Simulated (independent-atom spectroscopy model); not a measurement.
Ion backscattering of DyP₂Pd₂

Material: DyP₂Pd₂, density 8.867 g/cm³ (from a DFT-relaxed cell). Simulated ion backscattering from a thin film (Rutherford cross sections with L'Ecuyer screening, mean atomic weights, no energy loss or resonances); ideal resolution, and atoms about as light as the ion give no peak.

Input settings:

```yaml
task: "rbs"
elements: ["Dy", "P", "Pd"]
counts: [1, 2, 2]
density: 8.867   # g/cm^3
ion: "He"
ion_energy: 2.0   # MeV
scattering_angle: 160   # deg
```

Conditions: 2 MeV ⁴He ions, scattering angle 160°.

| energy (keV) | assignment | relative intensity | kinematic factor | cross section (b/sr) |
| --- | --- | --- | --- | --- |
| 1208 | P | 10.1 | 0.6040 | 0.300 |
| 1728 | Pd | 97.5 | 0.8642 | 2.88 |
| 1818 | Dy | 100.0 | 0.9089 | 5.91 |

Problem. How do the shares of the listed intensity compare with the atomic fractions?

Solution. Dy: 48.2 % of the intensity, 20.0 % of the atoms; Pd: 47.0 % of the intensity, 40.0 % of the atoms; P: 4.9 % of the intensity, 40.0 % of the atoms. The Rutherford cross section grows roughly as Z².
